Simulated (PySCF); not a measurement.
**What different calculations give for Br3Ga (SMILES [Br][Ga]([Br])[Br])**

**Molecular properties.** Dipole moment: 0.00 D (PBE/def2-TZVP, PySCF) [1]. Dipole moment: 0.00 D (r2SCAN/def2-TZVP, PySCF) [2]. Dipole moment: 0.00 D (ωB97X/def2-TZVP, PySCF) [1]. Highest occupied level: -7.41 eV (PBE/def2-TZVP, PySCF) [1]. Highest occupied level: -7.76 eV (r2SCAN/def2-TZVP, PySCF) [2]. Highest occupied level: -11.05 eV (ωB97X/def2-TZVP, PySCF) [1]. Mean static polarisability: 90.9 bohr³ (PBE/def2-TZVP, PySCF) [1]. Mean static polarisability: 86.8 bohr³ (r2SCAN/def2-TZVP, PySCF) [2]. Mean static polarisability: 85.7 bohr³ (ωB97X/def2-TZVP, PySCF) [1]. Orbital gap: 4.14 eV (PBE/def2-TZVP, PySCF) [1]. Orbital gap: 4.86 eV (r2SCAN/def2-TZVP, PySCF) [2]. Orbital gap: 10.60 eV (ωB97X/def2-TZVP, PySCF) [1].

[1] gas phase, geometry B3LYP-D3(BJ)/def2-SVP. [2] gas phase, geometry PBE0-D3(BJ)/def2-SVP.

Levels differ between rows, so values are not all on one footing.
